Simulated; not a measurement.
### Question
NbP in space group I4_1md (No. 109; Nb on 4a, P on 4a) is relaxed with LDA in a plane-wave PAW code. What lattice parameters of the conventional cell result?

### Answer
a = 3.304 Å, c = 11.229 Å.

### Question
Give the free coordinates with the occupied sites.

### Answer
In one choice of origin and axes:

```tsv
atom	site	symmetry	x	y	z
Nb	4a	2mm.	0.0000	0.0000	0.7502
P	4a	2mm.	0.0000	0.0000	0.3324
```

### Question
Is it a metal or does it have a gap at this level?

### Answer
No gap at this level.

Symmetry was held in the LDA relaxation; of distortions, only those at the zone centre were tested. No spin polarisation was allowed. A small band overlap can be real or an error of a semilocal functional. Spin–orbit coupling is left out wherever it is not named.

Potentials: the earlier of the program's two PAW sets. The files were generated under PBE; for other functionals the program regenerates the frozen cores, and for LDA and PBEsol the local potential too.
